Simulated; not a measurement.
Relaxed candidate structures of Bi2Se3:

A. P-3m1 (No. 164), hP10; a = b = 4.130 Å, c = 20.039 Å, α = β = 90.00°, γ = 120.00°; Se 2d (0.333, 0.667, 0.062); Bi 2c (0.000, 0.000, 0.141); Se 2d (0.667, 0.333, 0.238); Bi 2d (0.333, 0.667, 0.334); Se 2c (0.000, 0.000, 0.413)

B. P-3m1 (No. 164), hP5; a = 4.130 Å, b = 4.130 Å, c = 9.822 Å, α = 90.00°, β = 90.00°, γ = 120.00°; Se 2d (0.667, 0.333, 0.143); Bi 2d (0.333, 0.667, 0.304); Se 1b (0.000, 0.000, 0.500)

C. P6₃mc (No. 186), hP10; a = 4.1329 Å, b = 4.1329 Å, c = 19.2977 Å, α = 90.00°, β = 90.00°, γ = 120.00°; Se 2b (0.333, 0.667, 0.497); Bi 2a (0.000, 0.000, 0.416); Se 2b (0.667, 0.333, 0.316); Bi 2b (0.333, 0.667, 0.216); Se 2a (0.000, 0.000, 0.134)

Problem. Rank these by energy per atom (lowest first), as PBE-D3(BJ) (plane waves to 420 eV, PAW, scalar-relativistic) gives it.

Solution. C (reference), B (+0.007 eV/atom), A (+0.012 eV/atom)

Problem. Give each candidate's band gap.

Solution. No candidate is metallic. A: 0.41 eV (no spin-orbit coupling); B: 0.35 eV (no spin-orbit coupling); C: 0.28 eV (no spin-orbit coupling).

The lowest structure calculated, R-3m, hR5, is not among these; it lies under 0.01 eV/atom below the lowest of them. Each run could gain symmetry but not lose that of its start, so entries can be saddle points. All of these are generated cells (placed on structure types, drawn at random, substituted or restacked) that were not matched to a known phase here. Energies are at zero temperature and pressure, without zero-point motion. The runs use different k-meshes, so differences are rounded accordingly. No spin polarisation in the result. Without spin-orbit coupling the bands of the heavy element are not split, so the gap can be far off. Gaps of cells over 8 atoms come from the SCF mesh and high-symmetry points alone.
